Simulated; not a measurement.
MgSb2O6:
```xyz
18
Lattice="4.7330 0.0000 0.0000 0.0000 4.7330 0.0000 0.0000 0.0000 9.3870" Properties=species:S:1:pos:R:3 pbc="T T T"
Mg     0.0000     0.0000     0.0000
Mg     2.3665     2.3665     4.6935
Sb     2.3665     2.3665     7.8125
Sb     2.3665     2.3665     1.5745
Sb     0.0000     0.0000     3.1190
Sb     0.0000     0.0000     6.2680
O      3.3012     3.3012     6.3018
O      1.4318     1.4318     3.0852
O      3.7983     0.9347     1.6083
O      0.9347     3.7983     7.7787
O      1.4318     1.4318     6.3018
O      3.3012     3.3012     3.0852
O      0.9347     3.7983     1.6083
O      3.7983     0.9347     7.7787
O      1.4681     1.4681     0.0000
O      3.2650     3.2650     0.0000
O      0.8985     3.8346     4.6935
O      3.8346     0.8985     4.6935
```

Relaxed with PBE. Special points in fractions of this cell's reciprocal vectors: Γ (0.000, 0.000, 0.000); X (0.000, 0.500, 0.000); M (0.500, 0.500, 0.000); Z (0.000, 0.000, 0.500); R (0.000, 0.500, 0.500); A (0.500, 0.500, 0.500).

**Question.** List the band energies nearest the valence-band maximum at these points for plane-wave PAW PBE.

**Answer.** In eV from the valence-band maximum; about four levels below and three above (degenerate sets whole), none deeper than 8.9 eV; points with the same levels are listed once.

```csv
k,below,above
Γ,-0.72 -0.71 -0.71 0.00,1.06 3.17 4.36
X,-0.88 -0.88 -0.64 -0.64,3.56 3.56 4.44 4.44
M,-0.92 -0.92 -0.77 -0.77,3.18 3.18 3.80 3.80
Z,-0.71 -0.71 -0.22 -0.22,2.17 2.17 5.16 5.16
R,-0.87 -0.87 -0.64 -0.64,3.70 3.70 4.36 4.36
A,-0.90 -0.90 -0.90 -0.90,3.34 3.34 3.67 3.67
```

Space group P4_2/mnm. The workflow started from a Materials Project entry (that database holds measured and hypothetical structures alike); the Crystallography Open Database files this formula in space group No. 136, but the cells were not matched. Its standing as an ambient phase is unchecked. The cell was relaxed with PBE under the symmetry of its start; its stability against distortions is not shown here. Scalar-relativistic: spin–orbit coupling is off unless named, which matters more the heavier the elements.

Potentials: the later of the program's two PAW sets.
